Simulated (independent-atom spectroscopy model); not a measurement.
**X-ray reflectivity of PbS / C / Hf / Si**

Calculated: specular X-ray reflectivity by Parratt recursion with Névot-Croce roughness and Henke factors; no beam divergence or background; θ is the grazing angle of incidence, not 2θ. Photon energy 8047.8 eV; layers from the top.

```
layer  density (g/cm³)  thickness (nm)  roughness of its top (nm)
  PbS             6.75            3.25                       0.83
    C             2.02            27.3                       0.22
   Hf            12.54            17.3                        0.7
   Si             2.33       substrate                       0.81
```

(θ (°), log₁₀ R): (0.070, -0.02), (0.090, -0.03), (0.110, -0.03), (0.130, -0.04), (0.150, -0.05), (0.170, -0.06), (0.190, -0.08), (0.210, -0.11), (0.230, -0.22), (0.250, -0.06), (0.270, -0.09), (0.290, -0.15), (0.310, -0.27), (0.330, -0.19), (0.350, -0.10), (0.370, -0.13), (0.390, -0.20), (0.410, -0.37), (0.430, -0.45), (0.450, -0.36), (0.470, -0.47), (0.490, -0.85), (0.510, -1.31), (0.530, -1.48), (0.550, -2.04), (0.570, -1.32), (0.590, -1.01), (0.610, -1.07), (0.630, -1.45), (0.650, -2.23), (0.670, -2.40), (0.690, -2.64), (0.710, -2.81), (0.730, -1.85), (0.750, -1.55), (0.770, -1.58), (0.790, -1.93), (0.810, -2.95), (0.830, -2.90), (0.850, -2.38), (0.870, -2.41), (0.890, -2.53), (0.910, -2.38), (0.930, -2.29), (0.950, -2.47), (0.970, -3.10), (0.990, -3.25), (1.010, -2.62), (1.030, -2.46), (1.050, -2.60), (1.070, -3.00), (1.090, -3.63), (1.110, -3.80), (1.130, -4.03), (1.150, -5.64), (1.170, -3.61), (1.190, -3.13), (1.210, -2.99), (1.230, -3.08), (1.250, -3.37)

The reflectivity stays below one half from 0.41° on. Away from its ends the grid shows 9 minima deeper than 0.02 in log₁₀ R, and log₁₀ R is -3.4 at 1.25°.
